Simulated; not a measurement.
ZrSiS:
```
CELL_PARAMETERS angstrom
      3.55296     0.00000     0.00000
      0.00000     3.55296     0.00000
      0.00000     0.00000     8.13920
ATOMIC_POSITIONS crystal
  Zr 0.00000 0.50000 0.73081
  Zr 0.50000 0.00000 0.26919
  Si 0.00000 0.00000 0.00000
  Si 0.50000 0.50000 0.00000
  S  0.50000 0.00000 0.62191
  S  0.00000 0.50000 0.37809
```

This is the PBE-relaxed structure.

Task: All from plane-wave PAW PBE, unless another level is named. Predict the electronic character.

Result: metallic (no gap).

Task: Predict the formation energy from the elements (no fitted shifts).

Result: -1.23 eV/atom.

Task: What about the density of states at the Fermi level?

Result: 0.05 states/eV per atom (mean over ±0.08 eV).

Space group P4/nmm. The first step of the workflow began from a Materials Project structure, measured or hypothetical; the Crystallography Open Database files this formula in space group No. 129, but the cells were not matched. Its standing as an ambient phase is unchecked. The PBE relaxation kept the symmetry of its start; whether a distortion lowers the energy is not shown. No spin polarisation was allowed. The references are the lowest solids computed at this level, not always the standard phases. Spin–orbit coupling is left out wherever it is not named.

Potentials: the later of the program's two PAW sets.
